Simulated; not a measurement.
Is this Ta2Ti stable against decomposition?

Level of theory: DFT PBE, scalar-relativistic, plane waves, PAW. Settings: cutoff 420 eV, Γ-centred meshes spaced at most about 0.3 Å⁻¹, and about 0.25 Å⁻¹ or finer for metals (2π included), Gaussian smearing. No spin polarisation.

Energies over the elements count from the elements' standard structures at the same level, with no fitted energy shifts.

All energies are static (0 K, no zero-point motion). These runs have no spin–orbit coupling, which can matter for Ta.

The competitors are the elements and 2 reference phases of this chemical system (from databases or known types: TaTi, TaTi3), relaxed at the same level; other known phases may be missing.

The candidate was reached from: Ga2Cu type (P4/mmm).

```
CELL_PARAMETERS angstrom
2.78957 0.00000 0.00000
0.00000 2.78957 0.00000
0.00000 0.00000 7.24232
ATOMIC_POSITIONS crystal
Ti 0.00000 0.00000 0.00000
Ta 0.50000 0.50000 0.30499
Ta 0.50000 0.50000 0.69501
```

Problem. Is it stable, and against what?

Solution. Not stable. Its formation energy is 0.419 eV/atom. The lowest competing mixture at this composition is this:

| phase | space group | source | share of atoms | ΔE_f (eV/atom) |
| --- | --- | --- | --- | --- |
| Ta | - | element | 0.6667 | -0.0011 |
| Ti | - | element | 0.3333 | -0.0055 |

The lowest database cells of Ta (-0.0011) and Ti (-0.0055) lie slightly below the reference, hence the non-zero entries.

The mixture lies at -0.003 eV/atom, and the candidate lies 0.42 eV/atom above it. The candidate matches no cell in the subsets of the Crystallography Open Database and the Materials Project at hand. A phase this far over the hull is unlikely to be made.
